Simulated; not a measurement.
MgSe (rock salt)

```
CELL_PARAMETERS angstrom
      0.00000     2.75420     2.75420
      2.75420     0.00000     2.75420
      2.75420     2.75420     0.00000
ATOMIC_POSITIONS crystal
  Se 0.00000 0.00000 0.00000
  Mg 0.50000 0.50000 0.50000
```

In each cell atom 1 (Se, nearest neighbour Mg at 2.754 Å; its periodic images, 3.9 Å or more away, move with it) moves by s·(1.000, 0.000, 0.000) (along Cartesian x), the rest being held.

Method: PBE (plane waves to 420 eV, PAW, scalar-relativistic). k mesh 8×8×8 (Γ-centred), Fermi-Dirac smearing 0.05 eV. Energies are smeared free energies. MgSe was relaxed with its symmetry unable to fall. ΔE is measured from the undisplaced structure.

Successive frames, forces in eV/Å:

```json
[
 {"frame": "s = 0.224 Å", "ΔE (eV/cell)": "0.0593", "F on Se1": "(-0.605, 0.000, 0.000)", "F on Mg2": "(0.605, 0.000, 0.000)"},
 {"frame": "s = 0.168 Å", "ΔE (eV/cell)": "0.0313", "F on Se1": "(-0.404, 0.000, 0.000)", "F on Mg2": "(0.404, 0.000, 0.000)"},
 {"frame": "s = 0.112 Å", "ΔE (eV/cell)": "0.0132", "F on Se1": "(-0.246, 0.000, 0.000)", "F on Mg2": "(0.246, 0.000, 0.000)"}
]
```

### Question
What are the energy and the forces in the next frame, s = 0.056 Å?

### Answer
ΔE (eV/cell) = 0.0032.

```json
[
 {"atom": "Se1", "Fx": "-0.116", "Fy": "0.000", "Fz": "0.000"},
 {"atom": "Mg2", "Fx": "0.116", "Fy": "0.000", "Fz": "0.000"}
]
```

(For displaced atoms, the force is minus the slope of the energy, and its curvature is a force constant, which sets phonon frequencies.)
